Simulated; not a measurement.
**Data sheet: NiO (DFT)**

NiO:
```yaml
crystal:
  lattice:
    - [2.54145, 0.00000, 0.00000]
    - [0.00000, 2.54145, 0.00000]
    - [0.00000, 0.00000, 2.54145]
  atoms:
    - { symbol: Ni, position: [0.00000, 0.00000, 0.00000] }
    - { symbol: O, position: [0.50000, 0.50000, 0.50000] }
```

Space group Pm-3m (No. 221), CsCl type; conventional cell a = b = c = 2.5415 Å, α = β = γ = 90.00°.

Method: the unnamed program at the HSE06 level (PAW). Structure relaxed to zero pressure with the same functional. Other levels are named where they apply.

### Cell and energy

```json
{
 "volume_per_atom": "8.21 Å³",
 "density": "7.56 g/cm³"
}
```

### Electronic structure

```json
{
 "electronic_character": "metallic (no gap)"
}
```

### Magnetism

```json
{
 "magnetic_order": "non-magnetic (no starting moments set in the HSE06 runs)"
}
```

### Mechanics

```json
{
 "Bulk modulus (Birch–Murnaghan fit)": "237 GPa",
 "Pressure derivative B′": "4.7"
}
```

### Charges

```json
{
  "bader_charges": "Ni +0.95, O -0.95 e"
}
```

The cell is a constructed one: a structure type filled with these elements; neither database checked (COD, Materials Project) lists it. It is not the phase usual at ambient conditions (space group No. 225). Symmetry was held in the HSE06 relaxation; its stability against distortions is not shown here. The HSE06 runs were given no starting moments, so a magnetic state of lower energy is not ruled out at this level, and the values here belong to the non-magnetic state. The cell computed holds one magnetic atom, so no antiferromagnetic order was within reach. The hybrid run found no gap, on a 9 × 9 × 9 k-mesh.

Potentials: the later of the program's two PAW sets.
